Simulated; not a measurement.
GaS:
Space group P6₃/mmc (No. 194); a = 3.580 Å, b = 3.580 Å, c = 15.591 Å, α = 90.00°, β = 90.00°, γ = 120.00°

```json
[
 {"atom": "Ga", "site": "4f", "symmetry": "3m.", "x": "0.3333", "y": "0.6667", "z": "0.1719"},
 {"atom": "S", "site": "4f", "symmetry": "3m.", "x": "0.6667", "y": "0.3333", "z": "0.1034"}
]
```

Relaxed at zero pressure with r²SCAN+D4 in a plane-wave PAW code.

Problem. The volume is raised by 3 % and shape and atoms relax at that volume. What pressure results, and how do the axes share the change?

Solution. -0.7 GPa; a 0.3 %, b 0.3 %, c 2.3 %; the energy rises by 1 meV/atom.

Problem. The gap sampled on the k-mesh is 1.93 eV before. And after?

Solution. 2.07 eV.

Problem. Give the new structure.

Solution. 
Space group P6₃/mmc (No. 194); a = 3.592 Å, b = 3.592 Å, c = 15.950 Å, α = 90.00°, β = 90.00°, γ = 120.00°

```
atom  site  symmetry       x       y       z
----  ----  --------  ------  ------  ------
Ga      4f       3m.  0.3333  0.6667  0.1734
S       4f       3m.  0.6667  0.3333  0.1066
```

The phase is kept; no other phase was compared at this pressure.

Space group P6_3/mmc. The r²SCAN+D4 relaxation kept the symmetry of its start; phonons on a q-mesh show no instability. Scalar-relativistic: spin–orbit coupling is off unless named, which matters more the heavier the elements.

Potentials: the later of the program's two PAW sets.
